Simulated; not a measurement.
SiO$_{2}$:
```
CELL_PARAMETERS angstrom
      2.61284     0.00000     0.00000
     -1.30642     2.26278     0.00000
      0.00000     0.00000     9.87882
ATOMIC_POSITIONS crystal
  Si 0.33333 0.66667 0.25000
  Si 0.66667 0.33333 0.75000
  O  0.33333 0.66667 0.64016
  O  0.66667 0.33333 0.14016
  O  0.66667 0.33333 0.35984
  O  0.33333 0.66667 0.85984
```

Cartesian axes are those of the cell as given.

Task: Give the high-frequency dielectric tensor and the Born effective charge tensors of the independent atoms from DFPT, PBE+D3(BJ) in a plane-wave PAW code.

Result: 
ε∞:
```
3.89  0.00  0.00
0.00  3.89  0.00
0.00  0.00  2.67
```
Z* of atom 1 (Si), rows: field, columns: displacement, in e:
```
3.78  0.00  0.00
0.00  3.78  0.00
0.00  0.00  1.76
```
Z* of atom 3 (O), rows: field, columns: displacement, in e:
```
-1.89   0.00   0.00
 0.00  -1.89   0.00
 0.00   0.00  -0.88
```

Static charges for comparison (Bader): Si1 +3.10, O3 -1.55 e. Born charges measure polarisation by displacement and can exceed these by far.

Space group P6_3/mmc. A made-up cell: these elements were put on the sites of a structure type; the Crystallography Open Database files this formula in space group No. 194, but the cells were not matched. It is not the phase usual at ambient conditions (space group No. 92, 152, 154). The cell was relaxed with PBE+D3(BJ) under the symmetry of its start. At this level the phase is dynamically unstable (imaginary phonons). The volume moved by 33 % from the start of the relaxation.

Potentials: the later of the program's two PAW sets.
